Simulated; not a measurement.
# How far is this AlCo from the hull?

All numbers below come from an electronic-structure code, DFT PBE, scalar-relativistic, plane waves, PAW. All cells share a 420 eV cutoff and Γ-centred k meshes spaced at most about 0.3 Å⁻¹ (about 0.25 or finer for metals, 2π included). Spin is collinear in cells that carry moments; the others ran without spin or lost their moments.

The zero of energy is the elements' standard structures at the same level; no fitted shifts are applied.

Temperature and zero-point effects are left out. The magnetic state reached may not be the lowest.

The competitors are the elements and 6 reference phases of this chemical system (from databases or known types: Al3Co, Al5Co2, Al9Co2, AlCo, AlCo3, AlCo4), relaxed at the same level; some compounds that the Crystallography Open Database lists (Al13Co4) aren't among them, so the margin is a lower bound.

The candidate was reached from: random cell.

```cif
data_structure
_symmetry_space_group_name_H-M 'Pmmm'
_symmetry_Int_Tables_number 47
_cell_length_a 2.6167
_cell_length_b 3.7996
_cell_length_c 5.1606
_cell_angle_alpha 90.000
_cell_angle_beta 90.000
_cell_angle_gamma 90.000
_cell_volume 51.31
loop_
_atom_site_label
_atom_site_type_symbol
_atom_site_symmetry_multiplicity
_atom_site_Wyckoff_symbol
_atom_site_fract_x
_atom_site_fract_y
_atom_site_fract_z
_atom_site_occupancy
Al1 Al 2 s 0.50000 0.00000 0.23886 1
Co1 Co 1 e 0.00000 0.50000 0.00000 1
Co2 Co 1 h 0.50000 0.50000 0.50000 1
```

Q: Is it stable, and against what?

A: Not the lowest form: another structure of the same formula lies lower. Its formation energy is -0.082 eV/atom. The lowest competing phase at this composition is this:

```tsv
phase	space group	source	share of atoms	ΔE_f (eV/atom)
AlCo	Pm-3m (No. 221)	Materials Project	1.0000	-0.592
```

The candidate lies 0.51 eV/atom above this phase. Its margin to the true hull is at least that. The candidate matches no cell in the subsets of the Crystallography Open Database and the Materials Project at hand. A phase this far over the hull is unlikely to be made. It carries parallel moments up to 0.8 μB.
